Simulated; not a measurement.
Formation energies at 0 K from PBEsol (plane waves, PAW), against the elements in the same set-up, with no fitted corrections:

```
phase                                               ΔH_f (eV/atom)
--------------------------------------------------  --------------
Hf2O3, P-4m2 (Hf on 2g, O on 1a, O on 1b, O on 1d)          -2.908
Hf6O, P-31m (Hf on 6k, O on 1a)                             -0.812
HfO2, P2_1/c (Hf on 4e, O on 4e, O on 4e)                   -3.517
```

Q: Is HfO2, P2_1/c (Hf on 4e, O on 4e, O on 4e) stable against these phases and the elements?

A: The lowest competing mixture is 0.83 Hf2O3 + 0.17 O (fractions of atoms) at -2.424 eV/atom, so it lies 1093 meV/atom below it and is stable within this set. The full set behind this holds at least three quarters of the ordered compounds of these elements in the selection from the Crystallography Open Database that was checked; others could change the result.

Typed or built starts, not in the databases checked: Hf2O3, P-4m2 (Hf on 2g, O on 1a, O on 1b, O on 1d); Hf6O, P-31m (Hf on 6k, O on 1a). All cells were relaxed under the symmetry of their starts (and spin orders); stability against distortions was not tested throughout. Named crystals with no word on spin ran without spin polarisation. Scalar-relativistic: spin–orbit coupling is off unless named, which matters more the heavier the elements.

Potentials: the earlier of the program's two PAW sets. The files were generated under PBE; for other functionals the program regenerates the frozen cores, and for LDA and PBEsol the local potential too.

Formation energies count from the lowest solids of the elements computed at the same level, not from gases.
